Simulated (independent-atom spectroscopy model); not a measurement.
Simulated ion backscattering from a thin film (Rutherford cross sections with L'Ecuyer screening, mean atomic weights, no energy loss or resonances); ideal resolution, and atoms about as light as the ion give no peak. Conditions: 2 MeV ⁴He ions, scattering angle 120°.

Question: Which composition gives this spectrum?

| energy (keV) | relative intensity |
| --- | --- |
| 1277 | 17.2 |
| 1780 | 70.0 |
| 1858 | 100.0 |

In this model the signal per atom, relative to the largest, is 0.0383 for the peak at 1277, 0.467 for the peak at 1780, 1.00 for the peak at 1858.

A. Dy₂Al₄Rh
B. Dy₂Al₁₀Rh
C. Dy₂Al₉Rh₃
D. Dy₂Al₁₁Rh₂

Answer: C. Assignments: 1277 Al, 1780 Rh, 1858 Dy. Intensity over signal per atom gives Al 17.2/0.0383 ≈ 450, Rh 70.0/0.467 ≈ 150, Dy 100.0/1.00 ≈ 100, in the ratio 9 : 3 : 2.
